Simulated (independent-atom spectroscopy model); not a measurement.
# LiH₄BrO₂: electron backscattering and penetration

Material: LiH₄BrO₂, density 2.306 g/cm³ (from a cell in the Crystallography Open Database). Monte Carlo simulation with 6000 electron tracks, free-atom Dirac elastic cross sections and the Joy-Luo stopping power; no straggling, secondaries or channelling.

Beam tilt 45° from the normal.

```csv
beam (keV),backscatter coefficient,mean exit energy / beam energy,depth holding 99 % of tracks (nm),median deposition depth (nm),radius holding 90 % of exits (nm)
2,0.31,0.67,85,24,51
10,0.34,0.70,1100,330,730
30,0.35,0.70,7000,2100,4700
```

Run: 0.65 s of CPU time on 1 thread of Intel(R) Xeon(R) Processor @ 2.60GHz (shared host), peak memory 0.87 GiB.
